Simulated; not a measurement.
## H₂SeSO₃: Field gradients at the nuclei

The cell is an entry of the Crystallography Open Database (COD), relaxed with PBE at fixed cell and then changed (all 4 O of one site replaced by S, ions relaxed).

```cif
data_H2SeSO3
_symmetry_space_group_name_H-M 'P2_12_12_1'
_symmetry_Int_Tables_number 19
_cell_length_a 4.6233
_cell_length_b 8.1807
_cell_length_c 8.5416
_cell_angle_alpha 90.000
_cell_angle_beta 90.000
_cell_angle_gamma 90.000
loop_
_atom_site_label
_atom_site_type_symbol
_atom_site_symmetry_multiplicity
_atom_site_Wyckoff_symbol
_atom_site_fract_x
_atom_site_fract_y
_atom_site_fract_z
H1 H 4 a 0.2369 0.2716 0.2781
H5 H 4 a 0.7689 0.4314 0.5501
Se Se 4 a 0.1023 0.5222 0.3665
O13 O 4 a 0.3412 0.3802 0.2907
O17 O 4 a 0.8983 0.3776 0.4711
S S 4 a 0.4520 0.6915 0.4693
O25 O 4 a 0.9040 0.5906 0.2186
```

One atom of each set is listed.

Method: Kohn–Sham DFT, PBE, plane waves and PAW, scalar-relativistic, 420 eV cutoff, Γ-centred 5×3×3 k-points, Fermi–Dirac smearing 0.02 eV.

V_zz is the principal component of the electric field gradient with the largest magnitude, η = (V_xx − V_yy)/V_zz and C_Q = eQV_zz/h. ν_Q = 3|C_Q|/[2I(2I − 1)].

2H: I = 1, Q = 2.858 mb; ¹⁷O: I = 5/2, Q = -25.58 mb; S-33: I = 3/2, Q = -69.40 mb. Nuclear quadrupole moments: year-2017 set (Pyykkö).

```json
{"site": "H1", "atoms": "4", "first shell": "1 O at 1.02 Å; also 1 O at 1.62 Å", "C_Q (MHz)": "0.172", "η": "0.14", "ν_Q (MHz)": "0.258"}
{"site": "H5", "atoms": "4", "first shell": "1 O at 1.00 Å; also 1 O at 1.66 Å", "C_Q (MHz)": "0.204", "η": "0.16", "ν_Q (MHz)": "0.306"}
{"site": "O13", "atoms": "4", "first shell": "1 H at 1.02 Å, 1 Se at 1.73 Å, angle 109°", "C_Q (MHz)": "-9.35", "η": "0.94", "ν_Q (MHz)": "1.40"}
{"site": "O17", "atoms": "4", "first shell": "1 H at 1.00 Å, 1 Se at 1.76 Å, angle 112°", "C_Q (MHz)": "9.20", "η": "0.91", "ν_Q (MHz)": "1.38"}
{"site": "S", "atoms": "4", "first shell": "1 Se at 2.30 Å; also 1 Se at 2.82 Å", "C_Q (MHz)": "-51.8", "η": "0.86", "ν_Q (MHz)": "25.9"}
{"site": "O25", "atoms": "4", "first shell": "1 Se at 1.66 Å; also 2 H at 1.62–1.66 Å", "C_Q (MHz)": "-9.73", "η": "0.15", "ν_Q (MHz)": "1.46"}
```

At H1 and H5 V_zz points along its bond to O (within 2°) in each case. At O25 V_zz points along its bond to Se (within 1°).

Se has no stable isotope with a ground-state quadrupole moment in the table, so these sites are left out.

The substituted crystal keeps its parent's cell, where the PBE pressure is 7 GPa, so with PBE the cell would grow if it were relaxed. Where η is near 1 the sign of V_zz means little.

Cost: the run behind this (28 atoms in its input) took 2.4 min of wall time on 4 threads of Arm Neoverse V2, with a peak memory of 1.3 GiB. Command: `dft run input.yaml --threads 4 --pin off --max-ram 8192MiB --backend cpu --events-out ev --progress --plain --runs-dir out`. The host was shared with other jobs. The program was a development build.
